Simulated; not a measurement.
# Does the structure type survive?

Method: DFT PBE, scalar-relativistic, plane waves, PAW. All cells share a 420 eV cutoff and Γ-centred k meshes spaced at most 0.3 Å⁻¹ (0.19 for metals, 2π included).

Each formula is placed on the named type at a guessed volume, then cell and atoms relax at zero pressure without lowering the symmetry. Keeping the type says nothing about stability against other structures or lower symmetry. Neighbours of unlike kind are counted within 25 % of the shortest distance of their pair. The atoms listed around a site end at a clear gap in distance instead, so their number can differ.

Spin–orbit coupling is left out.

Run without spin polarisation, though moments may exist and would change the cell: IrF2, Be3Ni.

(1) BaSr2O2 on the ThCr2Si2 type (I4/mmm, No. 139), with Ba for Th, Sr for Cr, O for Si: does the type hold?

(2) IrF2 on the rutile type (P4_2/mnm, No. 136), with Ir for Ti, F for O: does the type hold?

(3) Does Rb2Mn keep the 2H molybdenite type (P6_3/mmc, No. 194), with Mn for Mo, Rb for S?

(4) Does Be3Ni keep the AlF3 type (R-3c, No. 167), with Ni for Al, Be for F?

Answers

(1) No. It keeps the space group, but the neighbours change from Ba 8 Sr; Ba 8 O; Sr 4 Ba; Sr 4 O; O 4 Ba; O 4 Sr to Ba 8 Sr; Ba 2 O; Sr 4 Ba; Sr 4 O; O 1 Ba; O 4 Sr, with a = 4.840 Å, c = 13.312 Å. Ba is coordinated by 2 O at 2.62 Å; Sr is coordinated by 4 O at 2.52 Å; O has 4 Sr at 2.52 Å and 1 Ba at 2.62 Å.

(2) Yes: a = 4.709 Å, c = 3.673 Å. Ir has 2 F at 2.09 Å and 4 F at 2.22 Å; F is coordinated by 1 Ir at 2.09 Å, 2 Ir at 2.22 Å and 1 F at 2.49 Å.

(3) Yes: a = 4.543 Å, c = 19.836 Å. Rb has 3 Mn at 3.82 Å (next Rb at 4.54 Å); around Mn lie 6 Rb at 3.82 Å and 6 Mn at 4.54 Å. It keeps a net moment of 1.53 μB per atom.

(4) No. It keeps the space group, but the neighbours change from Be 2 Ni; Ni 6 Be to Be 4 Ni; Ni 12 Be, with a = 5.635 Å, c = 7.563 Å. Be is coordinated by 2 Be at 2.07 Å, 2 Be at 2.29 Å, 4 Ni at 2.30–2.31 Å, 4 Be at 2.55 Å and 2 Be at 2.70 Å; Ni has 12 Be at 2.30–2.31 Å.

Cost: 4 runs of about 8.8 core-minutes in all, on Arm Neoverse V1, Intel Xeon 6975P-C (Granite Rapids), Intel Xeon Platinum 8488C (Sapphire Rapids) and other processors (shared hosts).